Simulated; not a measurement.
C in space group I4_1/amd (No. 141; C on 8e) under volume change, PBEsol in a plane-wave PAW code, shape and atoms relaxed at each volume.

| V (Å³/atom) | E − E(relaxed) (meV/atom) | P (GPa) |
|---|---|---|
| 6.251 | … | … |
| 6.457 | 28.9 | 23.54 |
| 6.663 | 6.9 | 10.98 |
| 6.869 | 0.0 | 0.00 |
| 7.075 | … | … |
| 7.281 | 24.1 | -17.95 |
| 7.487 | 52.0 | -25.27 |

Question: What belongs in the gaps?

Answer: 
- 6.251, E − E(relaxed) (meV/atom): 68.2
- 6.251, P (GPa): 37.92
- 7.075, E − E(relaxed) (meV/atom): 6.3
- 7.075, P (GPa): -9.58

Question: What does a third-order Birch–Murnaghan fit give for V₀, B₀ and B′?

Answer: V₀ = 6.87 Å³/atom, B₀ = 341 GPa, B′ = 3.5.

The start of the workflow was typed in or built on a structure type; the Crystallography Open Database files this formula in space group No. 141, but the cells were not matched. It is not the phase usual at ambient conditions (space group No. 194, 227). The cell was relaxed with PBEsol under the symmetry of its start; of distortions, only those at the zone centre were tested.

Potentials: the earlier of the program's two PAW sets. The files were generated under PBE; for other functionals the program regenerates the frozen cores, and for LDA and PBEsol the local potential too.
